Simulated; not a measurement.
Given:

BiTe:
```cif
data_BiTe
_chemical_formula_sum 'Bi1 Te1'
_space_group_name_H-M_alt 'P 1'
_space_group_IT_number 1
_cell_length_a 4.33668
_cell_length_b 4.33668
_cell_length_c 4.33668
_cell_angle_alpha 67.952
_cell_angle_beta 67.952
_cell_angle_gamma 67.952
loop_
_space_group_symop_operation_xyz
  'x, y, z'
loop_
_atom_site_label
_atom_site_type_symbol
_atom_site_fract_x
_atom_site_fract_y
_atom_site_fract_z
_atom_site_occupancy
Bi1 Bi 0.50000 0.50000 0.50000 1
Te1 Te 0.00000 0.00000 0.00000 1
```

This is the PBE-relaxed structure.

**Question.** All from DFT-PBE with PAW potentials, unless another level is named. Predict the electronic character.

**Answer.** metallic (no gap).

**Question.** Predict the density of states at the Fermi level.

**Answer.** 0.69 states/eV per atom (mean over ±0.08 eV).

**Question.** Give the formation energy from the elements (no fitted shifts).

**Answer.** -0.075 eV/atom.

**Question.** Give the gap with spin–orbit coupling.

**Answer.** none (metallic).

Space group R-3m. The first step of the workflow began from a Materials Project structure, measured or hypothetical; the Crystallography Open Database copy checked does not list it. COD files the formula under space group No. 164, 225. Its standing as an ambient phase is unchecked. The cell was relaxed with PBE under the symmetry of its start; whether a distortion lowers the energy is not shown. With an odd number of electrons in the cell and no spin polarisation, the count alone makes it a metal. The references are the lowest solids computed at this level, not always the standard phases. Scalar-relativistic: spin–orbit coupling is off unless named, which matters more the heavier the elements.

Potentials: the later of the program's two PAW sets.
